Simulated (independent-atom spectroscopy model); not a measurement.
Calculated for a thin film: kinematic factor at the mean atomic weight, Rutherford cross section in the laboratory frame with L'Ecuyer screening, area = atoms × cross section. Energy loss, isotope splitting and nuclear resonances are left out, resolution is ideal, and atoms about as light as the ion give no peak. Conditions: 2 MeV ⁷Li ions, scattering angle 120°.

**Question.** Every element of the compound shows at least one peak. Which elements are present, and in what ratio?

| energy (keV) | relative intensity |
| --- | --- |
| 481 | 12.1 |
| 1160 | 21.0 |
| 1434 | 100.0 |
| 1578 | 90.7 |

In this model the signal per atom, relative to the largest, is 0.0334 for the peak at 481, 0.232 for the peak at 1160, 0.551 for the peak at 1434, 1.00 for the peak at 1578.

**Answer.** KYCu₂O₄. Assignments: 481 O, 1160 K, 1434 Cu, 1578 Y. Intensity over signal per atom gives O 12.1/0.0334 ≈ 360, K 21.0/0.232 ≈ 91, Cu 100.0/0.551 ≈ 180, Y 90.7/1.00 ≈ 91, in the ratio 4 : 1 : 2 : 1.
